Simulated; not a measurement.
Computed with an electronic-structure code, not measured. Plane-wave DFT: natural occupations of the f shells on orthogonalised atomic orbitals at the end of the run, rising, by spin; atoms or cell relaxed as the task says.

```
cell
1.0
    -6.0439    6.0439    6.0439
     6.0439   -6.0439    6.0439
     6.0439    6.0439   -6.0439
La Pr Ga Br
12 1 3 12
Direct
  0.7500 0.7500 0.5000
  0.2500 0.2500 0.5000
  0.2500 0.7500 0.0000
  0.7500 0.2500 0.0000
  0.5000 0.7500 0.7500
  0.0000 0.2500 0.7500
  0.0000 0.7500 0.2500
  0.5000 0.2500 0.2500
  0.7500 0.5000 0.7500
  0.2500 0.0000 0.7500
  0.2500 0.5000 0.2500
  0.7500 0.0000 0.2500
  0.5000 0.5000 0.5000
  0.0000 0.0000 0.5000
  0.0000 0.5000 0.0000
  0.5000 0.0000 0.0000
  0.0000 0.2500 0.2500
  0.5000 0.7500 0.2500
  0.5000 0.2500 0.7500
  0.0000 0.7500 0.7500
  0.7500 0.0000 0.7500
  0.2500 0.5000 0.7500
  0.2500 0.0000 0.2500
  0.7500 0.5000 0.2500
  0.7500 0.7500 0.0000
  0.2500 0.2500 0.0000
  0.2500 0.7500 0.5000
  0.7500 0.2500 0.5000
```

Starting moments (μB): Pr 2; others 0.

cell charge: 0 e
spin: collinear
scf start: searched state
lower state search: off
functional: PBEsol
wave cutoff: 420 eV
k mesh: 3, 3, 3
k shift: 0, 0, 0 mesh steps
gaussian smearing: 0.05 eV
task: relax atoms

Task: How are the f shells occupied at the end?

Result: 

```
shell atom  shell element  shell spin  shell occupation 1 (e)  shell occupation 2 (e)  shell occupation 3 (e)  shell occupation 4 (e)  shell occupation 5 (e)  shell occupation 6 (e)  shell occupation 7 (e)
        13             Pr          up                    0.06                    0.33                    0.33                    0.33                    0.46                    0.46                    0.46
        13             Pr        down                       0                    0.02                    0.02                    0.02                    0.03                    0.03                    0.03
```

Caveats: 4f shell without a U, which puts 4f levels too near the Fermi level; occupations loosely converged; open f or d shells may hold a state above the lowest; the supercell is small; a known weakness of the program can leave open 4f or 5f shells on a higher state.

Wall-clock times: PBEsol single point (28 atoms), 5.7 s; PBEsol cell relaxation (7 atoms), 8.4 s; PBEsol relaxation (28 atoms), 69 s. They ran on 8 threads of Intel Xeon Platinum 8488C (Sapphire Rapids). Launch command: `dft run input.yaml --threads 8 --pin off --max-ram 14336MiB --backend cpu --events-out ev --progress --plain --runs-dir out`. The times give a sense of scale, and aren't a controlled comparison. The hosts were shared, so the times are rough. The program was a development build.
